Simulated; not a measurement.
hypothetical MgIn2O4 (space group I-4)

```yaml
crystal:
  lattice:
    - [-2.41858, 2.41858, 4.99098]
    - [2.41858, -2.41858, 4.99098]
    - [2.41858, 2.41858, -4.99098]
  atoms:
    - { symbol: In, position: [0.50000, 0.50000, 0.00000] }
    - { symbol: In, position: [0.25000, 0.75000, 0.50000] }
    - { symbol: Mg, position: [0.00000, 0.00000, 0.00000] }
    - { symbol: O, position: [0.32650, 0.84340, 0.94985] }
    - { symbol: O, position: [0.89354, 0.37664, 0.05015] }
    - { symbol: O, position: [0.15660, 0.10646, 0.48310] }
    - { symbol: O, position: [0.62336, 0.67350, 0.51690] }
```

The slice is a (001) plane (indices of the conventional cell) through the point (0.623, 0.673, 0.517) (fractional), spanned by u = [101] and v = [011] in vectors of this cell: u (4.84 Å) and v (4.84 Å, at 90° to u). It covers one period; positions are fractions (u, v).

All values below come from PBE (plane waves to 420 eV, PAW, scalar-relativistic). k mesh 10×10×10. Inside the PAW spheres the values are not all-electron values, and peaks at nuclei hang on which shells count as valence. MgIn2O4 was placed on the given prototype; in this space group it isn't among the measured cells at hand, so it is a hypothetical phase, unless it forms under other conditions. MgIn2O4 was relaxed with its symmetry unable to fall.

Problem. Predict the map of the electrostatic potential energy of an electron, from the cell's mean on the slice.

Solution. 
| v \ u | 0.00 | 0.12 | 0.25 | 0.38 | 0.50 | 0.62 | 0.75 | 0.88 |
|---|---|---|---|---|---|---|---|---|
| 0.88 | x | 6.3 | 7.9 | 6.8 | 5.2 | 2.8 | 1.6 | 2.1 |
| 0.75 | 5.5 | 7.9 | 8.2 | 7.6 | 5.7 | 0.9 | <0.0 | <0.0 |
| 0.62 | 4.6 | 6.9 | 8.0 | 8.2 | 5.7 | 2.6 | <0.0 | 0.3 |
| 0.50 | 4.8 | 5.9 | 7.0 | 5.8 | x | x | 3.7 | 3.5 |
| 0.38 | 4.8 | 4.2 | 4.1 | 3.5 | x | x | 4.6 | 4.4 |
| 0.25 | 5.2 | 3.2 | 0.6 | 2.8 | 4.0 | 4.4 | 3.6 | 4.3 |
| 0.12 | x | 3.2 | 2.2 | 2.8 | 4.7 | 4.5 | 4.0 | 3.5 |
| 0.00 | x | x | 6.0 | 5.1 | 4.9 | 4.4 | 4.6 | x |

Values: electrostatic potential energy of an electron, from the cell's mean, in eV. Points within 0.8 Å of a nucleus are blanked (x), as the pseudised field means little there. Values under 0 eV are set to 0. The zero, the cell's mean, hangs on the PAW cores.
